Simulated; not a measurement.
SiO₂ in space group Fd-3m (No. 227; Si on 8a, O on 16c) at seven volumes, plane-wave PAW PBEsol, scaled uniformly. One row is withheld.

| V (Å³/atom) | P (GPa) | gap on the k-mesh (eV) |
|---|---|---|
| 15.551 | 16.95 | 5.73 |
| 16.064 | 10.43 | 5.67 |
| 16.577 | 4.83 | 5.60 |
| 17.089 | 0.00 | 5.49 |
| 17.602 | -4.15 | 5.34 |
| 18.115 | -7.73 | 5.16 |
| 18.627 | ? | ? |

Fit the shown pressures and predict the withheld one.

P = (3/2)B₀(x^(7/2) − x^(5/2))[1 + (3/4)(B′ − 4)(x − 1)] with x = (V₀/V)^(2/3). Least squares on the six rows gives V₀ = 17.090 Å³/atom, B₀ = 149 GPa, B′ = 3.96. At V = 18.627, x = 0.9442 and P = -10.82 GPa. The run itself gave -10.81 GPa.

Do the same for the gap.

A parabola in y = ln(V/V₀) gives E_g = 5.48 + (-4.4)y + (-19)y² eV; at y = 0.0861 that is 4.96 eV. The run gave 4.94 eV.

This is idealised β-cristobalite, a high-temperature phase, computed here without thermal motion. Symmetry holds its Si–O–Si links straight at every volume, so the fitted B₀ reflects the stretching of bonds; the real phase, whose tetrahedra can tilt, is softer. The cell was relaxed with PBEsol under the symmetry of its start. At this level the phase is dynamically unstable (imaginary phonons).

Potentials: the later of the program's two PAW sets.
